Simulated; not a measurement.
**Is this MgS5 stable against decomposition?**

Method: DFT PBE, scalar-relativistic, plane waves, PAW. Settings: cutoff 420 eV, Γ-centred meshes spaced at most about 0.3 Å⁻¹, and about 0.25 Å⁻¹ or finer for metals (2π included), Gaussian smearing. No spin polarisation.

Energies over the elements count from the elements' standard structures at the same level, with no fitted energy shifts.

These are static total energies at zero pressure. The reference form of S is held partly by dispersion forces, which this level lacks.

The competitors are the elements and 3 reference phases of this chemical system (from databases or known types: MgS, MgS2, MgS3), relaxed at the same level; other known phases may be missing.

The candidate was reached from: MgIn5 type (P-62m).

```yaml
crystal:
  lattice:
    - [6.01112, 0.00000, 0.00000]
    - [-3.00556, 5.20579, 0.00000]
    - [0.00000, 0.00000, 3.45458]
  atoms:
    - { symbol: Mg, position: [0.00000, 0.00000, 0.50000] }
    - { symbol: S, position: [0.33333, 0.66667, 0.50000] }
    - { symbol: S, position: [0.00000, 0.64728, 0.00000] }
    - { symbol: S, position: [0.64728, 0.00000, 0.00000] }
    - { symbol: S, position: [0.35272, 0.35272, 0.00000] }
    - { symbol: S, position: [0.66667, 0.33333, 0.50000] }
```

Question: Is it stable, and against what?

Answer: Not stable. Its formation energy is 0.316 eV/atom. The lowest competing mixture at this composition is this:

```
phase      space group         source  share of atoms  ΔE_f (eV/atom)
    S                -        element          0.6667         -0.0011
  MgS  Fm-3m (No. 225)  textbook type          0.3333          -1.444
```

The lowest database cell of S (-0.0011) lies slightly below the reference, hence the non-zero entry.

The mixture lies at -0.482 eV/atom, and the candidate lies 0.80 eV/atom above it. The candidate matches no cell in the subsets of the Crystallography Open Database and the Materials Project at hand. A phase this far over the hull is unlikely to be made.
